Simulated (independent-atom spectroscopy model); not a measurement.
**Sc: neutron scattering length density**

Material: Sc, density 2.99 g/cm³ (nominal value). Computed from tabulated neutron scattering lengths and cross sections; absorption goes as the wavelength, and magnetic scattering is left out.

Input settings:

```yaml
task: "neutron"
elements: ["Sc"]
counts: [1]
density: 2.99   # g/cm^3
wavelength: 4.75   # A
hydrogen: "none present"
```

Wavelength 4.75 Å.

```
Scattering length density                                : 4.85 × 10⁻⁶ Å⁻²
Critical q                                               : 0.0156 Å⁻¹
Absorption coefficient                                   : 2.91 cm⁻¹
Incoherent coefficient                                   : 0.180 cm⁻¹
N × coherent cross section (no crystal structure)        : 0.761 cm⁻¹
1/e length, absorption and incoherent                    : 3.24 mm
X-ray scattering length density at Cu Kα (rₑNΣf₁, Henke) : 24.1 × 10⁻⁶ Å⁻²
```
